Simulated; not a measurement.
**Question.** Ε∞ from LDA minus that from PBE (% of the latter), each on its own relaxed cell (plane waves, PAW; no spin–orbit coupling, no Hubbard U), over 15 phases of the class «crystals with elements from indium on»: what sign and size do you expect?

**Answer.** Mean 7 %, median 3 %, mean absolute 8 %; eight in ten lie between -1 and 19 %, and 87 % are above zero.

Some cases that may be named, with their rank among the 15 from the lowest: SnO2, rutile -6 % (rank 1); CeO2, fluorite -2 % (rank 2); BaHfO3, cubic perovskite 2 % (rank 6); BaO, rock salt 3 % (rank 7); KI, rock salt 11 % (rank 12); AgI, zinc blende 16 % (rank 13).

The phases are those computed here (of each formula those with measured values and the lowest at some level), not a balanced benchmark, and neither functional is the truth. Pairs that end in unlike spin orders or unlike minima (c/a over 6 % apart, 30 % for weakly bound crystals), magnets with 4f shells, solids of gases and phases set aside for tests are left out.

CeO2 has its 4f shell among the valence states, formally empty, so its ground state is non-magnetic. Began spin-polarised and lost the moments: CeO2, fluorite with PBE. All cells were relaxed under the symmetry of their starts (and spin orders); stability against distortions was not tested throughout. Named crystals with no word on spin ran without spin polarisation. No Hubbard U is applied. Scalar-relativistic: spin–orbit coupling is off unless named, which matters more the heavier the elements.

Potentials: the later of the program's two PAW sets, made for PBE and used with LDA too.

The program is a plane-wave DFT code.
